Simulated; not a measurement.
GeI2:
```cif
data_GeI2
_chemical_formula_sum 'Ge1 I2'
_space_group_name_H-M_alt 'P-3m1'
_space_group_IT_number 164
_space_group_name_Hall '-P 3 2"'
_cell_length_a 4.14701
_cell_length_b 4.14701
_cell_length_c 6.64495
_cell_angle_alpha 90.000
_cell_angle_beta 90.000
_cell_angle_gamma 120.000
loop_
_atom_site_label
_atom_site_type_symbol
_atom_site_symmetry_multiplicity
_atom_site_Wyckoff_symbol
_atom_site_fract_x
_atom_site_fract_y
_atom_site_fract_z
_atom_site_occupancy
Ge1 Ge 1 a 0.00000 0.00000 0.00000 1
I1 I 2 d 0.33333 0.66667 0.25962 1
```

Relaxed at zero pressure with LDA in a plane-wave PAW code.

Task: The volume is raised by 6 % and shape and atoms relax at that volume. What pressure results, and how do the axes share the change?

Result: -0.8 GPa; a 1.0 %, b 1.0 %, c 3.9 %; the energy rises by 6 meV/atom.

Task: The gap sampled on the k-mesh is 1.73 eV before. And after?

Result: 1.83 eV.

Task: Give the new structure.

Result: 
Space group P-3m1 (No. 164); a = 4.189 Å, b = 4.189 Å, c = 6.903 Å, α = 90.00°, β = 90.00°, γ = 120.00°

| atom | site | symmetry | x | y | z |
|---|---|---|---|---|---|
| Ge | 1a | -3m. | 0.0000 | 0.0000 | 0.0000 |
| I | 2d | 3m. | 0.3333 | 0.6667 | 0.2491 |

The phase is kept; no other phase was compared at this pressure.

The workflow started from an entry of the Crystallography Open Database (COD), which files this formula under 2 space groups. Its standing as an ambient phase is unchecked. The cell was relaxed with LDA under the symmetry of its start; of distortions, only those at the zone centre were tested. A crystal of weakly bound layers computed without a dispersion correction: the cell and the soft elastic constants depend strongly on that. Scalar-relativistic: spin–orbit coupling is off unless named, which matters more the heavier the elements.

Potentials: the later of the program's two PAW sets.
